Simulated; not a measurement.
Ba₂TaBiO₆ (space group Fm-3m)

```
Ba2TaBiO6
1.0
    0.00000     4.24834     4.24834
    4.24834     0.00000     4.24834
    4.24834     4.24834     0.00000
Ba Ta Bi O
2 1 1 6
Direct
  0.25000   0.25000   0.25000
  0.75000   0.75000   0.75000
  0.50000   0.50000   0.50000
  0.00000   0.00000   0.00000
  0.26862   0.73138   0.73138
  0.73138   0.26862   0.26862
  0.73138   0.26862   0.73138
  0.26862   0.73138   0.26862
  0.73138   0.73138   0.26862
  0.26862   0.26862   0.73138
```

Computed with LDA (plane waves to 420 eV, PAW, scalar-relativistic). DFPT wavenumbers on a 6×6×6 k mesh, in cm⁻¹; i marks imaginary ones, q is in fractions of the reciprocal vectors of the cell shown, and the three acoustic modes at Γ are left out. The non-analytic (LO-TO) term is not included, so polar modes at Γ have their transverse values. Ba2TaBiO6 is run without spin polarisation. Ba2TaBiO6 was relaxed with its symmetry unable to fall. Spin-orbit coupling is left out, though Bi and Ta are heavy. This structure of Ba2TaBiO6 comes from the Materials Project and wasn't matched to a measured cell, so whether it has been observed is unchecked.

Problem. Is the structure dynamically stable at Γ?

Solution. Unstable at this level: the lowest mode is 152i cm⁻¹ at Γ.

Problem. List the wavenumbers at Γ, with degeneracies.

Solution. 
```csv
q,wavenumbers (cm⁻¹)
Γ,"152i (×3), 32i (×3), 71 (×3), 89 (×3), 126 (×3), 224 (×3), 330 (×3), 451 (×3), 610 (×2), 828"
```
